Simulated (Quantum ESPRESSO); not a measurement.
```
CELL_PARAMETERS angstrom
      5.33534     3.08036     1.52187
     -5.33534     3.08036     1.52187
      0.00000    -6.16072     1.52187
ATOMIC_POSITIONS crystal
  Se 0.83151 0.69585 0.09119
  Se 0.16849 0.30415 0.90881
  Se 0.09119 0.83151 0.69585
  Se 0.90881 0.16849 0.30415
  Se 0.69585 0.09119 0.83151
  Se 0.30415 0.90881 0.16849
```

Cell and atoms were relaxed with PBEsol from Materials Project entry mp-147, within its symmetry.

What does norm-conserving PBE (stringent potentials; Quantum ESPRESSO, 104 Ry, scalar-relativistic) give for the electronic structure near the Fermi level?

The PBE gap is 1.01 eV; at least one edge lies off the plotted path, at a point of the SCF mesh. The smallest direct gap is 1.15 eV. Spin-orbit splittings are left out.

This is not the ordinary phase of the substance.
